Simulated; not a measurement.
Given:

La₂O₃:
```
CELL_PARAMETERS angstrom
      3.94040     0.00000     0.00000
     -1.97020     3.41249     0.00000
      0.00000     0.00000     6.18755
ATOMIC_POSITIONS crystal
  La 0.66667 0.33333 0.75263
  La 0.33333 0.66667 0.24737
  O  0.66667 0.33333 0.35470
  O  0.33333 0.66667 0.64530
  O  0.00000 0.00000 0.00000
```

This is the PBE-relaxed structure.

**Question.** All from PBE in a plane-wave PAW code, unless another level is named. Give the formation energy from the elements (no fitted shifts).

**Answer.** -326 kJ/mol of atoms.

**Question.** What about the band gap?

**Answer.** 3.83 eV (indirect).

**Question.** Give the smallest direct gap on the standard path.

**Answer.** 3.96 eV.

**Question.** Give the conduction-band minimum.

**Answer.** at M (3 equivalent valleys).

**Question.** Next, the valence-band maximum?

**Answer.** on the H–A line, 26 % of the way from H.

Space group P-3m1 (La2O3 or Ni2Al3 type). Symmetry was held in the PBE relaxation. The references are the lowest solids computed at this level, not always the standard phases (solids in place of the gases). Scalar-relativistic: spin–orbit coupling is off unless named, which matters more the heavier the elements.

Potentials: the later of the program's two PAW sets.
